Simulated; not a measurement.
NaF (rock salt, Fm-3m) at seven volumes, the unnamed program at the LDA level (PAW), scaled uniformly. One row is withheld.

```json
[
 {"V (Å³/atom)": "10.386", "P (GPa)": "7.17", "gap on the k-mesh (eV)": "7.05"},
 {"V (Å³/atom)": "10.729", "P (GPa)": "4.35", "gap on the k-mesh (eV)": "6.84"},
 {"V (Å³/atom)": "11.071", "P (GPa)": "1.98", "gap on the k-mesh (eV)": "6.64"},
 {"V (Å³/atom)": "11.414", "P (GPa)": "-0.02", "gap on the k-mesh (eV)": "6.46"},
 {"V (Å³/atom)": "11.756", "P (GPa)": "-1.71", "gap on the k-mesh (eV)": "6.29"},
 {"V (Å³/atom)": "12.098", "P (GPa)": "-3.13", "gap on the k-mesh (eV)": "6.12"},
 {"V (Å³/atom)": "12.441", "P (GPa)": "?", "gap on the k-mesh (eV)": "?"}
]
```

Q: Fit the shown pressures and predict the withheld one.

A: P = (3/2)B₀(x^(7/2) − x^(5/2))[1 + (3/4)(B′ − 4)(x − 1)] with x = (V₀/V)^(2/3). Least squares on the six rows gives V₀ = 11.410 Å³/atom, B₀ = 61.2 GPa, B′ = 4.65. At V = 12.441, x = 0.9440 and P = -4.33 GPa. The run itself gave -4.32 GPa.

Q: Do the same for the gap.

A: A parabola in y = ln(V/V₀) gives E_g = 6.46 + (-6.0)y + (3)y² eV; at y = 0.0865 that is 5.97 eV. The run gave 5.98 eV.

The LDA relaxation kept the symmetry of its start; phonons on a q-mesh show no instability.

Potentials: the later of the program's two PAW sets.
